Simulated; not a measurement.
CdO:
```
CELL_PARAMETERS angstrom
      0.00000     2.35292     2.35292
      2.35292     0.00000     2.35292
      2.35292     2.35292     0.00000
ATOMIC_POSITIONS crystal
  O  0.00000 0.00000 0.00000
  Cd 0.50000 0.50000 0.50000
```

Relaxed with r²SCAN.

Problem. Decompose the optical modes at the zone centre into irreducible representations, and say which are infrared and Raman allowed.

Solution. Point group m-3m: Γ_opt = T1u. Infrared: T1u. Raman: none.

Problem. Assign frequencies (DFPT, plane-wave PAW r²SCAN; without the LO–TO term).

Solution. T1u 264 cm⁻¹.

Space group Fm-3m (rock salt). The r²SCAN relaxation kept the symmetry of its start; phonons on a q-mesh show no instability. The volume moved by 20 % from the start of the relaxation.

Potentials: the later of the program's two PAW sets.
